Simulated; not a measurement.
Here is the system:

Relaxed TiPbO3 (cubic perovskite):

```
CELL_PARAMETERS angstrom
      3.91924     0.00000     0.00000
      0.00000     3.91924     0.00000
      0.00000     0.00000     3.91924
ATOMIC_POSITIONS crystal
  Pb 0.00000 0.00000 0.00000
  Ti 0.50000 0.50000 0.50000
  O  0.00000 0.50000 0.50000
  O  0.50000 0.50000 0.00000
  O  0.50000 0.00000 0.50000
```

In this cell atom 5 (O, nearest neighbour Ti at 1.960 Å; its periodic images, 3.9 Å or more away, move with it) is moved by s along Cartesian [111], unit vector (0.577, 0.577, 0.577); all other atoms and the cell stay fixed.

These are PBEsol (plane waves to 420 eV, PAW, scalar-relativistic) values and carry that method's errors. k mesh 7×7×7 (Γ-centred), Fermi-Dirac smearing 0.05 eV. The energy includes the smearing's −TS. Spin-orbit coupling is left out, though Pb is heavy. This is a high-temperature form of TiPbO3. TiPbO3 is run without spin polarisation. TiPbO3 was relaxed with its symmetry unable to fall. The zero of ΔE is the undisplaced structure.

The scan covers s from -0.200 to 0.200 Å in 11 points.

**Question.** Is the energy the same for equal positive and negative displacements?

**Answer.** Even: the same for both signs. With its periodic images moving along, the atom's site symmetry in this cell is 4/mmm.

**Question.** What is the force constant k = d²E/ds² of this move at s = 0?

**Answer.** 5.25 eV/Å².

(For displaced atoms, the force is minus the slope of the energy, and its curvature is a force constant, which sets phonon frequencies.)
